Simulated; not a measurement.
The relaxed structure here is a generated cell of CdSe: the first start was made by placing the elements on the sites of a structure type, and the end was not matched to a known phase here, so it may be hypothetical. Known forms of CdSe include space group No. 186, 216.

One stationary structure of CdSe. All values below come from PBEsol (plane waves to 420 eV, PAW, scalar-relativistic).

```
CELL_PARAMETERS angstrom
      2.22477     1.28447     7.11943
     -2.22477     1.28447     7.11943
      0.00000    -2.56894     7.11943
ATOMIC_POSITIONS crystal
  Cd 0.80415 0.80415 0.80415
  Se 0.32232 0.32232 0.32232
  Se 0.67768 0.67768 0.67768
  Cd 0.19585 0.19585 0.19585
```

Question: Find the space group and the Wyckoff positions (tolerance 0.01 Å).

Answer: Space group R-3m, hexagonal axes (No. 166); a = 4.4495 Å, b = 4.4495 Å, c = 21.3583 Å, α = 90.00°, β = 90.00°, γ = 120.00°

```
atom  site  symmetry       x       y       z
----  ----  --------  ------  ------  ------
Cd      6c        3m  0.0000  0.0000  0.1958
Se      6c        3m  0.0000  0.0000  0.3223
```

Question: Give the shortest distances between elements (the closest pairs, up to four, under 3.6 Å).

Answer: Se–Se 2.61 Å; Cd–Se 2.70 Å; Cd–Cd 2.86 Å.

| Property | Result |
|---|---|
| Volume per atom | 30.52 Å³ |
| Band gap | no gap (metallic) |
| Density of states at the Fermi level | about 0.70 states/eV/atom (0.05 eV Fermi–Dirac broadening, 12×12×12 k-mesh) |

No spin polarisation in the result.

The run could not lose the symmetry of its start: the end is stationary, and may be a saddle point rather than a minimum.

It was reached from a disturbed copy of a F-43m (No. 216) cell (zinc blende type), against which it lies +0.84 eV/atom.
